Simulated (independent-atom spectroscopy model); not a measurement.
# X-ray reflectivity of Ag / MgO

Calculated: specular X-ray reflectivity by Parratt recursion with Névot-Croce roughness and Henke factors; no beam divergence or background; θ is the grazing angle of incidence, not 2θ. Photon energy 17479.3 eV; layers from the top.

| layer | density (g/cm³) | thickness (nm) | roughness of its top (nm) |
| --- | --- | --- | --- |
| Ag | 9.67 | 4.25 | 1 |
| MgO | 3.58 | substrate | 0.31 |

(θ (°), log₁₀ R): (0.100, -0.02), (0.150, -0.35), (0.200, -0.73), (0.250, -1.12), (0.300, -1.53), (0.350, -2.00), (0.400, -2.56), (0.450, -3.29), (0.500, -4.13), (0.550, -4.01), (0.600, -3.82), (0.650, -3.82), (0.700, -3.93), (0.750, -4.11), (0.800, -4.31), (0.850, -4.52), (0.900, -4.69), (0.950, -4.83), (1.000, -4.95), (1.050, -5.06), (1.100, -5.18), (1.150, -5.30), (1.200, -5.42), (1.250, -5.55), (1.300, -5.67), (1.350, -5.79), (1.400, -5.91), (1.450, -6.03), (1.500, -6.14), (1.550, -6.26), (1.600, -6.38), (1.650, -6.50), (1.700, -6.62), (1.750, -6.74), (1.800, -6.86), (1.850, -6.98), (1.900, -7.10), (1.950, -7.22), (2.000, -7.34), (2.050, -7.47), (2.100, -7.59), (2.150, -7.72), (2.200, -7.85), (2.250, -7.97), (2.300, -8.10), (2.350, -8.23), (2.400, -8.36), (2.450, -8.50), (2.500, -8.63), (2.550, -8.77)

The reflectivity stays below one half from 0.15° on. Away from its ends the grid shows 1 minimum deeper than 0.02 in log₁₀ R, and log₁₀ R is -8.8 at 2.55°.
